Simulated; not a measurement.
GaN (rock salt, space group No. 225), DFT-PBEsol with PAW potentials. The conduction-band minimum lies at X, with 3 equivalent valleys. Second derivatives d²E/dk² of the lowest band at one valley (eV·Å²), along Cartesian directions:

```
direction  d²E/dk²
---------  -------
[100]        16.27
[010]        42.46
[001]        42.46
[110]        29.37
[101]        29.37
[011]        42.43
```

Question: Find the principal effective masses, the density-of-states mass and the conductivity mass.

Answer: Off-diagonal terms follow from H_xy = H[110] − (H_xx + H_yy)/2, and m*/mₑ = 7.620 eV·Å² over each eigenvalue: 0.18, 0.18, 0.47. One valley's DOS mass (m₁m₂m₃)^(1/3) = 0.25, conductivity mass 3/(Σ 1/mᵢ) = 0.23 mₑ.

Question: What effective density of states Nc follows at 300 K for parabolic valleys?

Answer: Nc = 2.509e19 × 3 × (0.25)^(3/2) ≈ 9.4e18 cm⁻³.

Question: With the computed static dielectric constant 55.4 (mean of the diagonal), estimate a hydrogenic donor's binding energy and radius.

Answer: E = 13.606 eV × 0.23/55.4² ≈ 1.0 meV; a = 0.529 Å × ε/m* ≈ 130 Å. Semilocal masses tend to be too small where the gap is.

Question: With ε∞ = 8.22 and ω_LO = 641 cm⁻¹, what Fröhlich coupling constant follows?

Answer: α = (1/ε∞ − 1/ε0) √(m* × 13.606 eV/ħω_LO) = 0.65.

Space group Fm-3m (rock salt). This is a known high-pressure phase of the composition, computed here at zero pressure and temperature. The PBEsol relaxation kept the symmetry of its start; phonons on a q-mesh show no instability. Scalar-relativistic: spin–orbit coupling is off unless named, which matters more the heavier the elements.

Potentials: the later of the program's two PAW sets.
